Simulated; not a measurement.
Ti3AlC:
Space group Pm-3m (No. 221); a = 4.140 Å, b = 4.140 Å, c = 4.140 Å, α = 90.00°, β = 90.00°, γ = 90.00°

```tsv
atom	site	symmetry	x	y	z
Ti	3c	4/mm.m	0.0000	0.5000	0.5000
Al	1a	m-3m	0.0000	0.0000	0.0000
C	1b	m-3m	0.5000	0.5000	0.5000
```

Relaxed with PBEsol.

**Question.** Decompose the optical modes at the zone centre into irreducible representations, and say which are infrared and Raman allowed.

**Answer.** Point group m-3m: Γ_opt = 3T1u + T2u. Infrared: T1u. Raman: none.

**Question.** Assign frequencies (DFPT, DFT-PBEsol with PAW potentials).

**Answer.** T1u 228, T1u 262, T2u 266, T1u 708 cm⁻¹.

The first step of the workflow began from a Materials Project structure, measured or hypothetical; the Crystallography Open Database copy checked does not list it. Its standing as an ambient phase is unchecked. The cell was relaxed with PBEsol under the symmetry of its start; its stability against distortions is not shown here. The run is not spin-polarised. As this level gives no gap, phonon frequencies hold no LO–TO term and depend on the k-mesh and smearing (Fermi–Dirac, 0.1 eV here).

Potentials: the earlier of the program's two PAW sets. The files were generated under PBE; for other functionals the program regenerates the frozen cores, and for LDA and PBEsol the local potential too.
